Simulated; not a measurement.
hypothetical ZrS2 (fluorite)

```xyz
3
Lattice="0.0000 3.1281 3.1281 3.1281 0.0000 3.1281 3.1281 3.1281 0.0000" Properties=species:S:1:pos:R:3 pbc="T T T"
Zr     0.0000     0.0000     0.0000
S      1.5641     1.5641     1.5641
S      4.6922     4.6922     4.6922
```

Equation-of-state scan: isotropic scaling of the cell above, V₀ being its volume. Symmetry pins the atoms to their sites.

Level of theory: r2SCAN (plane waves to 500 eV, PAW, scalar-relativistic). k mesh 10×10×10 (Γ-centred), Fermi-Dirac smearing 0.05 eV. Stress and pressure are positive under compression. ZrS2 is run without spin polarisation. ZrS2 was placed on the fluorite prototype; in this space group it isn't among the measured cells at hand, so it is a hypothetical phase, unless it forms under other conditions; the measured ambient cells at hand have space group No. 164. ZrS2 was relaxed with its symmetry unable to fall.

At one point of the scan the stress tensor (GPa) is:

```
   -6.3      0.0      0.0
    0.0     -6.3      0.0
    0.0      0.0     -6.3
```

Question: Which point is it?
A. V/V₀ = 1.100
B. V/V₀ = 1.017
C. V/V₀ = 1.067
D. V/V₀ = 1.083

Answer: C, V/V₀ = 1.067

(A scan under strain: stresses follow from slopes of the energy per volume, elastic moduli from its curvatures.)
